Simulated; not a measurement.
An input for a plane-wave PAW code:

```yaml
crystal:
  lattice:
    - [3.6947266844, 0.0, 0.0]
    - [-1.8473633422, 3.1997271687, 0.0]
    - [0.0, 0.0, 3.354270294]
  atoms:
    - { symbol: Ac, position: [0.0, 0.0, 0.0] }
    - { symbol: "N", position: [0.6666666667, 0.3333333333, 0.5] }
basis:
  ecutwfc: 600
  ecutrho_ratio: 5
kpoints:
  mp_grid: { grid: [6, 6, 6] }
hamiltonian:
  xc: pbesol
scf:
  occupations: { method: gaussian, width: 0.05 }
output:
  forces: true
  stress: true
  eigenvalues: true
relax:
  f_tol: 0.04
  max_steps: 40
  cell: { stress_tol: 0.4, fix: [volume] }
```

Launched as:
```sh
dft run input.yaml --threads 4 --pin off --max-ram 8192MiB --backend cpu --events-out ev --progress --plain --runs-dir out
```

The start was a prototype's sites filled with these elements, not a measured cell.

What the program printed, in part:

```
Pseudopotentials: kind: paw
Pseudopotential: Ac, paw, valence charge 21, recommended cutoff 590 eV (normal), Ac.paw
Pseudopotential: N, paw, valence charge 5, recommended cutoff 420 eV (normal), N.paw
Crystal: 2 atoms, lattice volume = 39.655 Å³
Basis set: ecut = 600 eV, 1339 PW (Γ), exchange–correlation on 72×72×60 points (8 copies of the dense FFT grid, shifted against one another)
Bands: 17, of which v1, the nominal top of the filled ones, is band 13 counted from 1 (12 counted from 0)
Symmetry: 12 space group operations
Space group: P-6m2 (ITA 187), of the structure as read, at distance tolerance 3.4e-5 Å
k-points: 28 of 216 (time reversal used)
Initial density: superposition of atomic densities (chi_scale 0.1, normalization cell, long waves kept (reshape's long-wave potential 0.00 eV rms))
Initial wavefunctions: pseudopotential atomic-orbital guess
Functional: x = pbesol(κ = 0.804, μ = 0.12346), c = pbesol(β = 0.046)
```

```
SCF iter   1: F=—  HF=-16238.842755 eV  |F-HF|=—  |Δ(HF+E_count)|=         —  Δρ=3.69e-2  dr2=5.14e-1  ethr=3.10e-3  ⟨swp⟩=10.1  Hψ=3391  notcnv=0
SCF iter   2: F=—  HF=-16238.736528 eV  |F-HF|=—  |Δ(HF+E_count)|=   1.06e-1  Δρ=1.94e-2  dr2=8.99e-2  ethr=1.98e-3  ⟨swp⟩=2.3  Hψ=821  notcnv=0
SCF iter   3: F=—  HF=-16238.731409 eV  |F-HF|=—  |Δ(HF+E_count)|=   5.12e-3  Δρ=4.06e-3  dr2=8.96e-3  ethr=3.46e-4  ⟨swp⟩=2.5  Hψ=700  notcnv=0
SCF iter   4: F=—  HF=-16238.730770 eV  |F-HF|=—  |Δ(HF+E_count)|=   6.39e-4  Δρ=1.11e-3  dr2=2.15e-4  ethr=3.45e-5  ⟨swp⟩=2.0  Hψ=593  notcnv=0
SCF iter   5: F=—  HF=-16238.730878 eV  |F-HF|=—  |Δ(HF+E_count)|=   1.08e-4  Δρ=2.26e-4  dr2=9.17e-6  ethr=8.26e-7  ⟨swp⟩=2.6  Hψ=668  notcnv=0
SCF iter   6: F=—  HF=-16238.730871 eV  |F-HF|=—  |Δ(HF+E_count)|=   6.42e-6  Δρ=2.43e-5  dr2=1.47e-7  ethr=3.53e-8  ⟨swp⟩=2.1  Hψ=656  notcnv=0
SCF iter   7: F=-16238.730871 eV  HF=-16238.730871 eV  |F-HF|=4.57e-9  |Δ(HF+E_count)|=   4.37e-8  Δρ=4.57e-6  dr2=8.38e-9  ethr=3.85e-10  ⟨swp⟩=7.5  Hψ=2699  notcnv=0
SCF 1 converged in 7 iterations: F = -16238.730871 eV  dr2 = 8.38e-9
relax step   1: F+E_penalty+E_count = -16238.73087124 eV  Δ(F+E_penalty+E_count) = +0.000e0 eV  max|allowed force component| = 1.480e-16 eV/Å  Δτ_max = 0.0000 Å  P = -2.686 GPa  Ω = 39.655 Å³  fix = [volume]  reactions: volume -2.686 GPa  (7 SCF iters, dr2 threshold 1.00e-7 eV, accepted)
SCF iter   1: F=—  HF=-16238.726902 eV  |F-HF|=—  |Δ(HF+E_count)|=         —  Δρ=1.62e-3  dr2=1.23e-3  ethr=4.50e-6  ⟨swp⟩=2.0  Hψ=4192  notcnv=0
...
SCF 2 converged in 6 iterations: F = -16238.726568 eV  dr2 = 5.33e-11
SCF 3 converged in 6 iterations: F = -16238.731125 eV  dr2 = 1.74e-11
...
SCF iter   5: F=-16238.731125 eV  HF=-16238.731125 eV  |F-HF|=3.64e-12  |Δ(HF+E_count)|=  1.82e-12  Δρ=3.56e-8  dr2=2.64e-13  ethr=1.00e-12  ⟨swp⟩=1.0  Hψ=476  notcnv=0
SCF iter   6: F=-16238.731125 eV  HF=-16238.731125 eV  |F-HF|=3.64e-12  |Δ(HF+E_count)|=  3.64e-12  Δρ=8.81e-9  dr2=8.95e-15  ethr=1.00e-12  ⟨swp⟩=1.0  Hψ=476  notcnv=0
SCF iter   7: F=-16238.731125 eV  HF=-16238.731125 eV  |F-HF|=3.64e-12  |Δ(HF+E_count)|=    0.00e0  Δρ=3.24e-9  dr2=1.85e-15  ethr=1.00e-12  ⟨swp⟩=1.1  Hψ=1115  notcnv=0
SCF 4 converged in 7 iterations: F = -16238.731125 eV  dr2 = 1.85e-15
```

```
SCF converged after 7 iterations
Free energy (F): -16238.731125 eV
E sigma→0 (E₀):  -16238.730892 eV
Entropy (-TS):   -0.000466 eV (-0.233 meV/atom)
Fermi energy:    15.473263 eV
--- Forces (eV/Å), atoms counted from 1 ---
  atom   1  Ac     0.00000000     0.00000000     0.00000000
  atom   2  N      0.00000000     0.00000000     0.00000000
--- Stress (GPa, compression-positive) ---
       -2.728400       0.000000       0.000000
        0.000000      -2.728400       0.000000
        0.000000       0.000000      -2.738759
  P = ⅓ Tr σ = -2.7319 GPa (-27.319 kbar)
--- Band table (eV; the first three rows and the last of 28) ---
  k-point 0: bands = ["-57.8464", "-57.8464", "-57.8458", "-57.8265", "-57.8265", "-19.1008", "1.9260", "1.9260", "2.2264", "2.8140", "13.6528", "13.6528", "14.9208", "15.2564", "16.4885", "20.1372", "20.1372"]
  k-point 1: bands = ["-57.8464", "-57.8464", "-57.8445", "-57.8267", "-57.8267", "-19.0417", "0.7001", "2.0141", "2.0141", "4.0065", "13.7076", "13.7076", "13.7788", "16.1012", "17.4302", "19.5408", "19.5408"]
  k-point 2: bands = ["-57.8464", "-57.8464", "-57.8417", "-57.8273", "-57.8273", "-18.9201", "-0.7780", "2.1978", "2.1978", "4.9703", "12.2177", "13.7747", "13.7747", "17.1952", "18.8139", "18.8139", "19.7209"]
  k-point 27: bands = ["-57.8456", "-57.8456", "-57.8397", "-57.8278", "-57.8278", "-18.6696", "-0.0216", "0.7474", "0.9279", "3.0424", "11.4431", "13.9178", "15.4899", "18.6666", "19.8683", "19.9235", "20.6047"]
--- Relaxed structure (3 steps of the walk, 2 accepted, 1 SCFs on fresh bases) ---
  F+E_penalty+E_count = -16238.73112482 eV   max|allowed force component| = 2.776e-17 eV/Å   (the final SCF, on the basis selected at the relaxed cell)
  cell:  # Å, volume = 39.6546 Å³
    - [3.69056, 0.00000, 0.00000]
    - [-1.84528, 3.19612, 0.00000]
    - [0.00000, 0.00000, 3.36185]
  atoms:
    - { symbol: Ac, position: [0.00000, 0.00000, 0.00000] }
    - { symbol: N, position: [0.66667, 0.33333, 0.50000] }
```

In short (PBEsol): energy lowered by 0.1 meV/atom, pressure -2.7 GPa, gap on the mesh zero (metallic).

Cost: 5.2 s on 4 threads of Arm Neoverse V1 (shared host), peak memory 0.43 GiB.

Total energies depend on the potentials used, so only differences within one code and one set of settings carry meaning.

Scalar-relativistic only: spin–orbit splittings of the heavy atoms' levels are missing. The k-mesh is coarse, so small energy differences aren't converged.
